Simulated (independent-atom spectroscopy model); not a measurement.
ErSi₂Ni₁₀: ion backscattering

Material: ErSi₂Ni₁₀, density 8.94 g/cm³ (from a DFT-relaxed cell). Calculated for a thin film: kinematic factor at the mean atomic weight, Rutherford cross section in the laboratory frame with L'Ecuyer screening, area = atoms × cross section. Energy loss, isotope splitting and nuclear resonances are left out, resolution is ideal, and atoms about as light as the ion give no peak.

Input settings:

```yaml
task: "rbs"
elements: ["Er", "Si", "Ni"]
counts: [1, 2, 10]
density: 8.94   # g/cm^3
ion: "He"
ion_energy: 1.5   # MeV
scattering_angle: 170   # deg
```

Conditions: 1.5 MeV ⁴He ions, scattering angle 170°.

```
energy (keV)  assignment  relative intensity  kinematic factor  cross section (b/sr)
         849          Si                 4.9            0.5657                 0.439
        1144          Ni               100.0            0.7625                  1.81
        1364          Er                58.7            0.9094                  10.6
```

Q: How do the shares of the listed intensity compare with the atomic fractions?

A: Ni: 61.1 % of the intensity, 76.9 % of the atoms; Er: 35.9 % of the intensity, 7.7 % of the atoms; Si: 3.0 % of the intensity, 15.4 % of the atoms. The Rutherford cross section grows roughly as Z².
